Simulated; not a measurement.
K₂Te₂Pd in space group Immm (No. 71; K on 4j, Te on 4h, Pd on 2a) at seven volumes, PBEsol (plane waves, PAW), shape and atoms relaxed at each. One row is withheld.

| V (Å³/atom) | P (GPa) | gap on the k-mesh (eV) |
|---|---|---|
| 28.899 | 2.80 | 0.20 |
| 29.852 | 1.70 | 0.26 |
| 30.805 | 0.77 | 0.31 |
| 31.758 | 0.00 | 0.35 |
| 32.710 | ? | ? |
| 33.663 | -1.19 | 0.41 |
| 34.616 | -1.60 | 0.46 |

### Question
Fit the shown pressures and predict the withheld one.

### Answer
Third-order Birch–Murnaghan: P = (3/2)B₀(x^(7/2) − x^(5/2))[1 + (3/4)(B′ − 4)(x − 1)] with x = (V₀/V)^(2/3). Least squares on the six rows gives V₀ = 31.757 Å³/atom, B₀ = 23.34 GPa, B′ = 5.14. At V = 32.710, x = 0.9805 and P = -0.64 GPa. The run itself gave -0.65 GPa.

### Question
Do the same for the gap.

### Answer
A parabola in y = ln(V/V₀) gives E_g = 0.35 + (1.4)y + (-2)y² eV; at y = 0.0296 that is 0.39 eV. The run gave 0.38 eV.

The workflow started from a Materials Project entry (that database holds measured and hypothetical structures alike); the Crystallography Open Database copy checked does not list it. Its standing as an ambient phase is unchecked. Symmetry was held in the PBEsol relaxation; whether a distortion lowers the energy is not shown. The run is not spin-polarised. Scalar-relativistic: spin–orbit coupling is off unless named, which matters more the heavier the elements.

Potentials: the later of the program's two PAW sets.
